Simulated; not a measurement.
Starting cell, HgS (cinnabar type, space group P3_221):

```
HgS
1.0
    4.46492     0.00000     0.00000
   -2.23246     3.86673     0.00000
    0.00000     0.00000     9.75823
Hg S
3 3
Cartesian
  3.43448   0.00000   6.50549
 -1.71724   2.97435   3.25274
  0.51522   0.89239   0.00000
  1.99529   0.00000   1.62637
 -0.99764   1.72797   8.13186
  1.23482   2.13876   4.87912
```

Scan: atom 4 (S, nearest neighbour Hg at 2.373 Å; its periodic images, 4.5 Å or more away, move with it) is displaced along Cartesian x, direction (1.000, 0.000, 0.000) in Cartesian axes, by s. The other atoms stay.

Level of theory: PBE (plane waves to 420 eV, PAW, scalar-relativistic). k mesh 7×7×3 (Γ-centred), Fermi-Dirac smearing 0.05 eV. E stands for the smeared free energy. F∥ is the force on the atom along that direction. HgS was relaxed with its symmetry unable to fall. Spin-orbit coupling is left out, though Hg is heavy. The relaxed volume of HgS is well above the measured one; the method has no dispersion term. The zero of ΔE is the undisplaced structure.

Question: Estimate the ΔE (eV/cell) and F∥ (eV/Å) for s (Å) = -0.470, -0.376, -0.094, 0.282, 0.470.

Answer: 
```
s (Å)   ΔE (eV/cell)  F∥ (eV/Å)
------  ------------  ---------
-0.470         1.176      5.286
-0.376         0.732      4.139
-0.094         0.040      0.880
0.282          0.283     -1.787
0.470          0.673     -2.273
```

(For displaced atoms, the force is minus the slope of the energy, and its curvature is a force constant, which sets phonon frequencies.)
